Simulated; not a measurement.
A starting guess for BN:

```xyz
4
Lattice="2.4304 0.0000 0.0000 0.0000 2.4304 0.0000 0.0000 0.0000 4.2796" Properties=species:S:1:pos:R:3 pbc="T T T"
B      0.0000     1.2152     0.0000
B      1.2152     0.0000     2.1398
N      0.0000     0.0000     1.0699
N      0.0000     0.0000     3.2097
```

Question: What pressure does plane-wave PAW PBE find here?

Answer: 18.0 GPa.

Question: Cell and atoms are relaxed under the start's symmetry. What changes?

Answer: The volume grows by 6.2 % and the energy changes by -22 meV/atom; space group P4_2/mmc. Structure at the end of this first relaxation, on a coarse k-mesh:
```xyz
4
Lattice="2.4959 0.0000 0.0000 0.0000 2.4959 0.0000 0.0000 0.0000 4.3105" Properties=species:S:1:pos:R:3 pbc="T T T"
B      0.0000     1.2480     0.0000
B      1.2480     0.0000     2.1552
N      0.0000     0.0000     1.0776
N      0.0000     0.0000     3.2329
```

The cell is a constructed one: a structure type filled with these elements; neither database checked (COD, Materials Project) lists it. It is not the phase usual at ambient conditions (layered hexagonal BN, space group No. 194). Symmetry was held in the PBE relaxation; its stability against distortions is not shown here.

Potentials: the later of the program's two PAW sets.
